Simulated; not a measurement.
**Is this BaIrO3 stable against decomposition?**

Computed with DFT PBE, scalar-relativistic, plane waves, PAW. All cells share a 420 eV cutoff and Γ-centred k meshes spaced about 0.3 Å⁻¹ or finer (0.25 for metals, 2π included). Spin is collinear in cells that carry moments; the others ran without spin or lost their moments.

Energies over the elements count from the elements' standard structures at the same level (O₂ as a molecule), with no fitted energy shifts.

Temperature and zero-point effects are left out. The k mesh leaves some 4 meV/atom of noise in the energy of each metallic cell. Spin–orbit coupling, which can matter for Ir, is left out. A magnetic state wasn't ruled out in cells without spin, among them BaIrO3 C2/m. The magnetic state reached may not be the lowest.

The competitors are the elements and 12 reference phases of this chemical system (from databases or known types, among them Ba2Ir3O9, Ba4Ir3O10, Ba4IrO6, Ba7Ir6O19, BaIr2O6, BaIrO3, BaO, BaO10), relaxed at the same level; other known phases may be missing.

The candidate was reached from: a relaxed cell, shaken at random and relaxed again.

```cif
data_structure
_symmetry_space_group_name_H-M 'C2/m'
_symmetry_Int_Tables_number 12
_cell_length_a 10.2413
_cell_length_b 5.7691
_cell_length_c 5.2410
_cell_angle_alpha 90.000
_cell_angle_beta 100.150
_cell_angle_gamma 90.000
_cell_volume 304.81
loop_
_atom_site_label
_atom_site_type_symbol
_atom_site_symmetry_multiplicity
_atom_site_Wyckoff_symbol
_atom_site_fract_x
_atom_site_fract_y
_atom_site_fract_z
_atom_site_occupancy
Ba1 Ba 4 i 0.66853 0.00000 0.73721 1
Ir1 Ir 2 a 0.00000 0.00000 0.00000 1
Ir2 Ir 2 c 0.00000 0.00000 0.50000 1
O1 O 4 i 0.65611 0.50000 0.80476 1
O2 O 8 j 0.57980 0.26838 0.27903 1
```

Q: Where does it stand against these competitors?

A: Too close to call. Its formation energy is -1.621 eV/atom. The lowest competing mixture at this composition is this:

```
    phase      space group             source  share of atoms  ΔE_f (eV/atom)
       Ir                -            element          0.0125           0.000
 Ba2Ir3O9    I23 (No. 197)  Materials Project          0.3500          -1.443
Ba4Ir3O10  P2_1/c (No. 14)  Materials Project          0.6375          -1.756
```

The mixture lies at -1.624 eV/atom, and the candidate lies level with it within the noise. The candidate matches no cell in the subsets of the Crystallography Open Database and the Materials Project at hand. 
